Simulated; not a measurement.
Method: DFT PBE, scalar-relativistic, plane waves, PAW. Settings: cutoff 420 eV, Γ-centred meshes no coarser than 0.19 Å⁻¹ for metals and 0.3 Å⁻¹ for insulators (2π included), Gaussian smearing.

These are static lattice energies at zero pressure. Only the structures computed here compete, so a lower one can exist. For metals, differences of a few meV/atom aren't resolved. No run is spin-polarised.

6 distinct structures were compared, and only named types are asked about.

(1) Which is lower for TiRh3, the A15 or the Ni3Sn (D0_19) structure, and by how much?

(2) Which is lower for TiRh3, the A15 or the BiF3 (D0_3) structure, and by how much?

(3) Which is lower for TiRh3, the Cu3Au (L1_2) or the BiF3 (D0_3) structure, and by how much?

Answers

(1) The Ni3Sn (D0_19) structure, by 351 meV/atom. It takes 14.3 Å³/atom against 14.9.

(2) The BiF3 (D0_3) structure, by 9 meV/atom. It takes 14.7 Å³/atom against 14.9.

(3) The Cu3Au (L1_2) structure, by 365 meV/atom. It takes 14.2 Å³/atom against 14.7.

Time and hardware: 10 of the runs behind this (PBE cell relaxation) needed 10 s to 13 min of wall time each (median 52 s), on 1 to 2 threads of various Arm Neoverse and Intel Xeon processors (where recorded). Some hosts were shared, so the times are rough. The program was a development build.
